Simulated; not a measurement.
SrCd: stiffness from a series of strains

```
CELL_PARAMETERS angstrom
4.00300 0.00000 0.00000
0.00000 4.00300 0.00000
0.00000 0.00000 4.00300
ATOMIC_POSITIONS crystal
Sr 0.50000 0.50000 0.50000
Cd 0.00000 0.00000 0.00000
```

Atom numbers follow the list: Sr1, Cd2.

Conventional cell: a = 4.003 Å, b = 4.003 Å, c = 4.003 Å, α = 90.00°, β = 90.00°, γ = 90.00°. Around Sr (atom 1) lie 8 Cd at 3.47 Å. Cd (atom 2) is surrounded by 8 Sr at 3.47 Å.

The cell is COD entry 2310286, as deposited and not checked against the literature; nothing was relaxed.

Level of theory: DFT, LDA, all-electron LAPW, scalar-relativistic.

Sampling and basis: a Γ-centred 10×10×10 k mesh, Fermi–Dirac smearing of 0.08 eV, basis error target 0.5 meV/atom, no spin polarisation.

The strain is applied along the Cartesian axes of the cell as listed (the other components stay zero). Fractional coordinates are held (clamped ions).

σ is the change of stress from the unstrained cell, whose pressure is -2.06 GPa (positive in compression); in σ tension is positive, so slopes are stress–strain coefficients at that pressure. In a metal the k mesh adds noise.

Only quantities that a quadratic follows smoothly over the whole series are listed; rougher ones are left out.

| εxx = εyy | σzz (GPa) | σxx (GPa) |
| --- | --- | --- |
| -0.0200 | -0.64 | -1.21 |
| 0.0000 | 0.00 | 0.00 |
| 0.0100 | 0.25 | 0.53 |
| 0.0200 | 0.46 | 1.01 |

Fit the series and read off the stiffness at zero strain.

Least-squares fits y = p0 + p1 x + p2 x² to the rows give σzz (GPa): p1 = 27.5, p2 = -220; σxx (GPa): p1 = 55.5, p2 = -250. So 2 C12 = 27 GPa and C11 + C12 = 55 GPa.

One run, at εxx = εyy = -0.0100, is withheld. Predict its row.

The fits give -0.30, -0.58; the run gave -0.29, -0.58.

Run times: 5 timed runs behind this (inputs of 2 atoms) needed 29 to 46 s of wall time each (median 31 s), on one thread of Arm Neoverse N1 or Arm Neoverse V2. Launch command: `dft run input.yaml --threads 1 --pin off --max-ram 3072MiB --backend cpu --events-out ev --progress --plain --runs-dir out`. The hosts were shared with other jobs. The program was a development build.
